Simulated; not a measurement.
Molecular dynamics on a 1×1×1 supercell (2 atoms) of TlI (zincblende), relaxed with r2SCAN. Forces come from PBEsol in a plane-wave code: Langevin thermostat and barostat (NPT), 2200 K, steps of 3 fs. Computed, non-magnetic; the trajectory is short and the cell small, so nothing here is a converged average. The structure comes from a prototype and may be hypothetical.

```yaml
crystal:
  lattice:
    - [0.0, 3.943397833, 3.943397833]
    - [3.943397833, 0.0, 3.943397833]
    - [3.943397833, 3.943397833, 0.0]
  atoms:
    - { symbol: Tl, position: [0.0, 0.0, 0.0] }
    - { symbol: I, position: [0.25, 0.25, 0.25] }
kpoints:
  mp_grid: { grid: [4, 4, 4] }
hamiltonian:
  xc: pbesol
  pseudopotentials: { paw: { folder: soft_1 } }
scf:
  occupations: { method: fermi_dirac, width: 0.19 }
md:
  ensemble: npt_langevin
  temperature: 2200
  timestep: 3.0
  n_steps: 20
  initial_velocities: maxwell_boltzmann
  seed: 9179
```

Command: `dft run input.yaml --threads 4 --pin off --max-ram 3686MiB --backend cpu --events-out ev --progress --plain --runs-dir out`.

Q: It ran on 4 threads of Arm Neoverse N1 (shared host), load about 0.8 per core. About how long did it take, and what peak of host memory did it reach?

A: About 67 s, with a peak of 0.54 GiB.

```
step  t (fs)  T (K)  free energy F from step 0 (meV/atom)  kinetic energy (meV/atom)  pressure (GPa)  volume (Å³/atom)  largest force (eV/Å)
   0       0   1100                                   0.0                      142.2           -0.31             61.32                  0.00
   1       3   1046                                   0.0                      135.2           -0.31             61.29                  0.02
   2       6   1090                                   0.3                      140.9           -0.29             61.24                  0.05
   3       9   1706                                   1.1                      220.5           -0.14             61.22                  0.08
   4      12   1296                                   2.4                      167.5           -0.22             61.23                  0.11
   5      15   1822                                   4.2                      235.5           -0.08             61.25                  0.14
   6      18   1383                                   6.6                      178.8           -0.16             61.29                  0.18
   7      21   1789                                   9.6                      231.3           -0.06             61.42                  0.21
   8      24   1266                                  12.9                      163.6           -0.17             61.58                  0.24
   9      27   1899                                  16.5                      245.4           -0.01             61.72                  0.28
  10      30   1784                                  20.9                      230.6           -0.02             61.87                  0.32
  11      33   2213                                  26.0                      286.0            0.12             61.98                  0.36
  12      36   2323                                  32.5                      300.2            0.20             62.08                  0.42
  13      39   2201                                  39.8                      284.5            0.23             62.21                  0.47
  14      42   2184                                  47.4                      282.3            0.27             62.40                  0.52
  15      45   3142                                  56.3                      406.2            0.55             62.60                  0.57
  16      48   3134                                  65.8                      405.1            0.62             62.77                  0.63
  17      51   3342                                  75.8                      432.0            0.73             63.03                  0.68
  18      54   2850                                  87.0                      368.4            0.68             63.41                  0.73
  19      57   2958                                  99.2                      382.4            0.77             63.86                  0.79
  20      60   3473                                 113.6                      449.0            0.96             64.32                  0.87
```

The temperature starts at 1100 K, is lowest at step 1 (1046 K, 3 fs) and ends at 3473 K. The first value is 1/2 of the setting, since velocities are drawn without the motion of the centre of mass and T is counted over all atoms.

Positions (Å) and forces (eV/Å) at step 20:
```
cell (Å): 0.000 4.007 4.007; 4.007 0.000 4.007; 4.007 4.007 0.000
Tl   0.034  -0.199  -0.171    -0.461   0.452   0.577
I    1.891   2.053   2.369     0.462  -0.452  -0.577
```

The PAW potentials are those of the set soft_1; totals can't be set beside those of other sets.
